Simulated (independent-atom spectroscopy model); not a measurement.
**X-ray reflectivity of In₂O₃ / SiO₂ / TiN / Co / SiC**

Calculated: specular X-ray reflectivity by Parratt recursion with Névot-Croce roughness and Henke factors; no beam divergence or background; θ is the grazing angle of incidence, not 2θ. Photon energy 8047.8 eV; layers from the top.

```
layer  density (g/cm³)  thickness (nm)  roughness of its top (nm)
In₂O₃             6.47            6.47                       0.58
 SiO₂                2            16.8                       0.92
  TiN             5.02            40.9                       0.73
   Co             7.72              38                       0.13
  SiC             3.21       substrate                       0.47
```

```
θ (°)  log₁₀ R
 0.06    -0.01
 0.07    -0.02
 0.08    -0.02
 0.09    -0.02
  0.1    -0.02
 0.11    -0.03
 0.12    -0.03
 0.13    -0.03
 0.14    -0.04
 0.15    -0.04
 0.16    -0.04
 0.17    -0.05
 0.18    -0.05
 0.19    -0.06
  0.2    -0.06
 0.21    -0.07
 0.22    -0.08
 0.23    -0.10
 0.24    -0.15
 0.25    -0.32
 0.26    -1.27
 0.27    -0.15
 0.28    -0.10
 0.29    -0.10
  0.3    -0.12
 0.31    -0.16
 0.32    -0.26
 0.33    -0.38
 0.34    -0.50
 0.35    -0.99
 0.36    -0.76
 0.37    -0.81
 0.38    -1.18
 0.39    -0.86
  0.4    -0.65
 0.41    -0.68
 0.42    -0.81
 0.43    -0.84
 0.44    -0.79
 0.45    -0.73
 0.46    -0.75
 0.47    -0.91
 0.48    -1.13
 0.49    -1.18
  0.5    -1.20
 0.51    -1.28
 0.52    -1.36
 0.53    -1.57
 0.54    -2.05
 0.55    -1.94
 0.56    -1.65
 0.57    -1.67
 0.58    -1.82
 0.59    -1.84
  0.6    -1.87
 0.61    -1.92
 0.62    -1.77
 0.63    -1.64
 0.64    -1.73
 0.65    -2.05
```

The reflectivity stays below one half from 0.33° on. Away from its ends the grid shows 6 minima deeper than 0.02 in log₁₀ R, and log₁₀ R is -2.0 at 0.65°.
